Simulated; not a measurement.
ScGeO:
```
CELL_PARAMETERS angstrom
      3.34917     0.00000     0.00000
      0.00000     3.34917     0.00000
      0.00000     0.00000     7.52380
ATOMIC_POSITIONS crystal
  Sc 0.00000 0.50000 0.66242
  Sc 0.50000 0.00000 0.33758
  Ge 0.00000 0.00000 0.00000
  Ge 0.50000 0.50000 0.00000
  O  0.50000 0.00000 0.60807
  O  0.00000 0.50000 0.39193
```

Relaxed with r²SCAN. Special points in fractions of this cell's reciprocal vectors: Γ (0.000, 0.000, 0.000); X (0.000, 0.500, 0.000); M (0.500, 0.500, 0.000); Z (0.000, 0.000, 0.500); R (0.000, 0.500, 0.500); A (0.500, 0.500, 0.500).

Question: List the band energies nearest the Fermi level at these points for plane-wave PAW r²SCAN with spin–orbit coupling.

Answer: In eV from the Fermi level; about four levels below and three above (degenerate sets whole), none deeper than 8.9 eV; points with the same levels are listed once.

```tsv
k	below	above
Γ	-1.72 -1.72 -1.09 -1.09	0.21 0.21 1.22 1.22
X	-1.22 -1.22 -1.22 -1.22	1.61 1.61 1.61 1.61
M	-0.72 -0.72 -0.72 -0.72	1.88 1.88 1.88 1.88
Z	-0.68 -0.68 -0.60 -0.60	1.77 1.77 2.23 2.23
R	-1.87 -1.87 -1.87 -1.87	1.80 1.80 1.80 1.80
A	-1.30 -1.30 -1.30 -1.30	2.42 2.42 2.42 2.42
```

Space group P4/nmm. The start of the workflow was typed in or built on a structure type; neither database checked (COD, Materials Project) lists it. Its standing as an ambient phase is unchecked. Symmetry was held in the r²SCAN relaxation; whether a distortion lowers the energy is not shown. The run is not spin-polarised.

Potentials: the earlier of the program's two PAW sets. The files were generated under PBE; for other functionals the program regenerates the frozen cores, and for LDA and PBEsol the local potential too.
